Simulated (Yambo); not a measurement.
Quantum ESPRESSO input (LDA, PseudoDojo standard norm-conserving files, scalar-relativistic) whose wavefunctions are converted with p2y:

```
&CONTROL
  calculation = 'nscf'
  pseudo_dir = './pseudo'
  outdir = './out'
/
&SYSTEM
  ibrav = 0
  nat = 5
  ntyp = 3
  ecutwfc = 102.0
  ecutrho = 408.0
  occupations = 'fixed'
  force_symmorphic = .true.
  nbnd = 308
/
&ELECTRONS
  conv_thr = 5e-09
  diago_full_acc = .true.
  diago_thr_init = 1e-08
/
ATOMIC_SPECIES
Br 79.9040 Br.upf
Cd 112.4140 Cd.upf
Cs 132.9055 Cs.upf
CELL_PARAMETERS angstrom
  5.530070000000   0.000000000000   0.000000000000
  0.000000000000   5.530070000000   0.000000000000
  0.000000000000   0.000000000000   5.530070000000
ATOMIC_POSITIONS crystal
Br   0.000000000000   0.500000000000   0.500000000000
Br   0.500000000000   0.000000000000   0.500000000000
Br   0.500000000000   0.500000000000   0.000000000000
Cd   0.500000000000   0.500000000000   0.500000000000
Cs   0.000000000000   0.000000000000   0.000000000000
K_POINTS automatic
1 1 1 0 0 0
```

Yambo's initialisation report on symmetry, reciprocal space, the k grid and the gaps on this mesh:

```
  [02.02] Symmetries
  ==================

  Inversion symmetry    : yes
  Spatial inversion     : yes
  Inversion index       :  25
  K-space Time-reversal : no
  Magnetic symmetries   : no
  Group table correct   : yes
  Symmetries units      :  [cc]

  [02.03] Reciprocal space
  ========================

  nG shells         :   943
  nG charge         :  158715
  nG WFs            :  19933
  nC WFs            :  19933
  G-vecs. in first 80 shells:  [ Number ]
     1    7   19   27   33   57   81   93  123
    147   171   179   203   251   257   305   341   365
    389   437   461   485   515   587   619   691   739
    751   799   847   895   925   949  1021  1045  1141
   1189  1213  1237  1309  1357  1365  1419  1503  1551
   1575  1647  1743  1791  1839  1863  1935  2007  2103
   2109  2205  2301  2325  2373  2469  2517  2553  2601
    2721   2777   2801   2897   2945   2969   3071   3119   3191
    3239   3287   3407   3431   3575   3695   3743   3791
  ...
  Shell energy in first 80 shells:  [ mHa ]
    0.00000      180.747      361.494      542.241      722.987      903.734      1084.48      1445.97      1626.72
    1807.47      1988.22      2168.96      2349.71      2530.46      2891.95      3072.70      3253.44      3434.19
    3614.94      3795.68      3976.43      4337.92      4518.67      4699.42      4880.17      5241.66      5422.41
    5783.90      5964.65      6145.39      6326.14      6506.89      6687.63      6868.38      7229.87      7410.62
    7591.37      7772.11      7952.86      8133.61      8314.36      8675.85      8856.60      9037.34      9218.09
    9398.84      9579.58      9760.33      10121.8      10302.6      10483.3      10664.1      11025.6      11206.3
    11567.8      11748.5      11929.3      12110.0      12290.8      12471.5      12652.3      13013.8      13194.5
    13375.3      13556.0      13736.8      13917.5      14098.3      14459.7      14640.5      14821.2      15002.0
    15182.7      15363.5      15544.2      15905.7      16086.5      16267.2      16448.0      16809.5
  ...

  [02.04] K-grid lattice
  ======================

  Compatible Grid is   : 0D
  K lattice UC volume  :  0.217346 [a.u.]

  IBZ K-points                                      :  1
  BZ  K-points                                      :  1

  K/Q-points units:
  rlu = crystal or reduced units; cc = cartesian coordinates; iku = interal k-units

  K [1]          [rlu]:  0.000000  0.000000  0.000000
         WF components:  19933

  [02.05] Energies & Occupations
  ==============================

  [X] === General ===
  [X] Electronic Temperature                        :  0.000000  0.000000 [eV K]
  [X] Bosonic    Temperature                        :  0.000000  0.000000 [eV K]
  [X] Finite Temperature mode                       : no
  [X] El. density                                   :  0.29565E+24 [cm-3]
  [X] Fermi Level                                   :  2.913953 [eV]

  [X] === Gaps and Widths ===
  [X] Conduction Band Min                           :  0.875057 [eV]
  [X] Valence Band Max                              :  0.000000 [eV]
  [X] Filled Bands                                  :  25
  [X] Empty Bands                                   :   26  308
  [X] Direct Gap                                    :  0.875057 [eV]
  [X] Direct Gap localized at k                     :  1
```
The gaps are LDA values on this mesh alone; only operations without fractional translations are kept.

Spin-orbit coupling is not included.

Geometry of the Materials Project entry, not relaxed at this level.
